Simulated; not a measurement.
With LDA in a plane-wave PAW code, CdTe in the wurtzite structure (P6_3mc) relaxes to a = 4.525 Å, c = 7.427 Å. Cd has 4 nearest neighbours from 2.77 Å (tetrahedral); Te has 4 nearest neighbours from 2.77 Å (tetrahedral). Its formation energy from the elements is -0.36 eV/atom, with no fitted shifts.

It is gapped at this level: 0.65 eV (direct). The valence maximum lies at Γ and the conduction minimum at Γ. Electrons at the band edge weigh 0.053, 0.056, 0.056 mₑ (principal values).

An equation-of-state fit gives a bulk modulus of 45.8 GPa. The relaxed-ion elastic constants in GPa are C11 = 66.8, C12 = 38.2, C13 = 31.2, C33 = 78.2, C44 = 12.4. The elastic constants imply a Debye temperature near 164 K. Without the LO–TO term the highest mode at Γ lies at 150 cm⁻¹.

The first step of the workflow began from a Materials Project structure, measured or hypothetical; the Crystallography Open Database copy checked does not list it. It is not the phase usual at ambient conditions (space group No. 216). The cell was relaxed with LDA under the symmetry of its start; whether a distortion lowers the energy is not shown. The references are the lowest solids computed at this level, not always the standard phases. Spin–orbit coupling is left out wherever it is not named.

Potentials: the earlier of the program's two PAW sets. The files were generated under PBE; for other functionals the program regenerates the frozen cores, and for LDA and PBEsol the local potential too.
